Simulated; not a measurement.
Task: Each is relaxed and computed with plane-wave PAW r²SCAN. Which is the only one with a gap?
A. Zr2C, P4/nmm (Zr on 2a, Zr on 2c, C on 2c)
B. CaO, P4/nmm (Ca on 2c, O on 2a)
C. LaSi2Pt2, P4/nmm (Pearson symbol tP10)
D. LaGeRu, P4/nmm (La on 2c, Ge on 2c, Ru on 2a)

Result: B, CaO, P4/nmm (Ca on 2c, O on 2a). CaO: gap 4.06 eV (indirect); LaGeRu: metal; LaSi2Pt2: metal; Zr2C: metal. Constructed cells (a structure type filled with these elements, in neither database checked): Zr2C, P4/nmm (Zr on 2a, Zr on 2c, C on 2c). Typed or built starts, not in the databases checked: CaO, P4/nmm (Ca on 2c, O on 2a). Not the usual ambient phase: CaO, P4/nmm (Ca on 2c, O on 2a). Standing as an ambient phase not checked: LaGeRu, P4/nmm (La on 2c, Ge on 2c, Ru on 2a); LaSi2Pt2, P4/nmm (Pearson symbol tP10). All cells were relaxed under the symmetry of their starts (and spin orders); stability against distortions was not tested throughout. Rows with no word on spin ran without spin polarisation. Spin–orbit coupling is left out wherever it is not named.

Potentials: the earlier of the program's two PAW sets. The files were generated under PBE; for other functionals the program regenerates the frozen cores, and for LDA and PBEsol the local potential too.
